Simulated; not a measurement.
Values for one crystal, relaxed and computed with plane-wave PAW r²SCAN; other levels are named.

- Volume per atom = 15.60 Å³
- Electronic character = metallic (no gap)
- Bulk modulus (Birch–Murnaghan fit) = 115 GPa
- Formation energy from the elements (no fitted shifts) = -284 meV/atom
- Pressure derivative B′ = 4.4
- Density of states at the Fermi level = 0.06 states/eV per atom (mean over ±0.08 eV)

Q: Which of these materials gives this?
(A) Ga2PN, P3m1 (Ga on 1a, Ga on 1c, P on 1a, N on 1c)
(B) LaGaSi, I4_1md (La on 4a, Ga on 4a, Si on 4a)
(C) Ta2BN, R-3m (Ta on 6c, N on 3b, B on 3a)
(D) TaN, P-62m (Ta on 1a, Ta on 2d, N on 3f)

A: A, Ga2PN, P3m1 (Ga on 1a, Ga on 1c, P on 1a, N on 1c)

The start of the workflow was typed in or built on a structure type; neither database checked (COD, Materials Project) lists it. Its standing as an ambient phase is unchecked. The cell was relaxed with r²SCAN under the symmetry of its start; its stability against distortions is not shown here. The references are the lowest solids computed at this level, not always the standard phases (solids in place of the gases). Spin–orbit coupling is left out wherever it is not named.

Potentials: the earlier of the program's two PAW sets. The files were generated under PBE; for other functionals the program regenerates the frozen cores, and for LDA and PBEsol the local potential too.
